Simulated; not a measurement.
**Varying the input for YN**

The reference input for the program (plane-wave DFT with PAW):

```yaml
crystal:
  lattice:
    - [0.0, 2.647993, 2.647993]
    - [2.647993, 0.0, 2.647993]
    - [2.647993, 2.647993, 0.0]
  atoms:
    - { symbol: "Y", position: [0.0, 0.0, 0.0] }
    - { symbol: "N", position: [0.75, 0.75, 0.75] }
basis:
  ecutwfc: 420
kpoints:
  mp_grid: { grid: [6, 6, 6] }
hamiltonian:
  xc: pbe
scf:
  occupations: { method: gaussian, width: 0.1 }
output:
  forces: true
  stress: true
  eigenvalues: true
```

Command:

```bash
dft run input.yaml --threads 1 --pin off --max-ram 1331MiB --backend cpu --events-out ev --progress --plain --runs-dir out
```

The run converges in 6 SCF iterations on 16 irreducible k-points: pressure -1.08 GPa, gap on the sampled k-points 2.04 eV.

The inputs are trials, many of them unsound on purpose. Their numbers show the effect of the settings and aren't properties of the material. Each trial's input is given as a difference from the reference's; energies are extrapolated to zero smearing where there is one, and pressure is positive in compression. Charged cells sit in a uniform background, and their pressures hang on that convention.

Trial 1:

```diff
 basis:
+  ecutrho_ratio: 2
 kpoints:
-  mp_grid: { grid: [6, 6, 6] }
+  mp_grid: { grid: [4, 4, 4] }
 hamiltonian:
-  xc: pbe
+  xc: pbesol
 scf:
-  occupations: { method: gaussian, width: 0.1 }
+  occupations: { method: fermi_dirac, width: "3000 K" }
+  max_iter: 53
```

The run converges in 6 SCF iterations on 8 irreducible k-points: pressure -4.49 GPa. It warns that the density cutoff lies under the recommended one.

Trial 2:

```diff
 kpoints:
+  band_path: { path: [VBM, CBM], npoints: 5 }
 hamiltonian:
-  xc: pbe
+  xc: lda
+  dispersion: d3bj
 scf:
+  max_iter: 300
```

The run converges in 6 SCF iterations on 16 irreducible k-points: pressure -9.38 GPa, gap on the sampled k-points 1.96 eV. It warns that the dispersion damping is borrowed from another functional.

Trial 3 (one atom moved):

```diff
 crystal:
   atoms:
-    - { symbol: "Y", position: [0.0, 0.0, 0.0] }
+    - { symbol: "Y", position: [0.0094411126, 0.0094411126, -0.0094411126] }
 kpoints:
-  mp_grid: { grid: [6, 6, 6] }
+  mp_grid: { grid: [4, 4, 4] }
 scf:
-  occupations: { method: gaussian, width: 0.1 }
+  occupations: { method: fermi_dirac, width: "1000 K" }
+  n_extra_bands: 12
```

The run converges in 6 SCF iterations on 18 irreducible k-points: energy 2.42 meV per atom above the reference, pressure -1.13 GPa, largest force 0.396 eV/Å, gap on the sampled k-points 2.03 eV.

Trial 4:

```diff
 basis:
+  precision: f64
 kpoints:
-  mp_grid: { grid: [6, 6, 6] }
+  mp_grid: { grid: [4, 4, 4], shift: [0.5, 0.33, 0.98] }
 scf:
+  convergence: { dr2_threshold: "1e-9 eV" }
+relax:
+  adjacent_minimum: "off"
+  f_tol: 0.03
+  max_steps: 10
```

The relaxation ends after 1 step and 6 SCF iterations, 0.00 meV per atom in free energy under its start, at 18.57 Å³/atom: energy 0.77 meV per atom above the reference, pressure -1.03 GPa, largest force 0.002 eV/Å, gap on the sampled k-points 2.28 eV. It warns that the SCF threshold is loose for the stress; that the mesh lowers the symmetry.

Trial 5:

```diff
 hamiltonian:
-  xc: pbe
+  xc: pbesol
```

The run converges in 6 SCF iterations on 16 irreducible k-points: pressure -4.41 GPa, gap on the sampled k-points 1.94 eV.

Trial 6:

```diff
+total_charge: 12
 scf:
-  occupations: { method: gaussian, width: 0.1 }
+  occupations: { method: fixed }
+  max_iter: 72
```

The run converges in 14 SCF iterations on 16 irreducible k-points: pressure 6.62 GPa (with the neutralising background of the charged cell), no gap. It warns that bands overlap at the filling; that the bands looked metallic on the way.

Trial 7:

```diff
 kpoints:
-  mp_grid: { grid: [6, 6, 6] }
+  mp_grid: { grid: [2, 2, 2] }
 scf:
+  mixing: { beta: 0.63 }
+  initial_density: { chi_scale: 0, normalization: atom }
+  max_iter: 97
```

The run converges in 10 SCF iterations on 3 irreducible k-points: energy 133 meV per atom above the reference, pressure 0.00 GPa, gap on the sampled k-points 1.99 eV.

Trial 8:

```diff
 kpoints:
-  mp_grid: { grid: [6, 6, 6] }
+  mp_grid: { grid: [2, 2, 2] }
 hamiltonian:
-  xc: pbe
+  xc: blyp
```

The run converges in 6 SCF iterations on 3 irreducible k-points: pressure 3.30 GPa, gap on the sampled k-points 2.19 eV.

Trial 9:

```diff
 basis:
-  ecutwfc: 420
+  ecutwfc: "12 Ha"
 scf:
-  occupations: { method: gaussian, width: 0.1 }
+  occupations: { method: fixed }
+  eigensolver: { kind: davidson }
+  max_iter: 30
+  convergence: { dr2_threshold: "1e-9 eV" }
```

The run converges in 7 SCF iterations on 16 irreducible k-points: energy 58.8 meV per atom above the reference, pressure -1.03 GPa, gap on the sampled k-points 2.03 eV. It warns that the cutoff lies under the recommended one, 420 eV for these potentials; that the SCF threshold is loose for the stress.

Trial 10:

```diff
+total_charge: -2
```

The run converges in 7 SCF iterations on 16 irreducible k-points: pressure -38.03 GPa (with the neutralising background of the charged cell), no gap.

Wall time of the runs with 2 atoms in the input: BLYP single point, 1.3 s; PBEsol single point (2 runs), 1.6 to 1.9 s each; PBE single point (6 runs), 1.1 to 2.6 s each; LDA+D3(BJ) single point, 4.5 s; PBE relaxation, 5.7 s. They ran on one thread (processor not recorded). This isn't a like-for-like benchmark. The program was a development build.
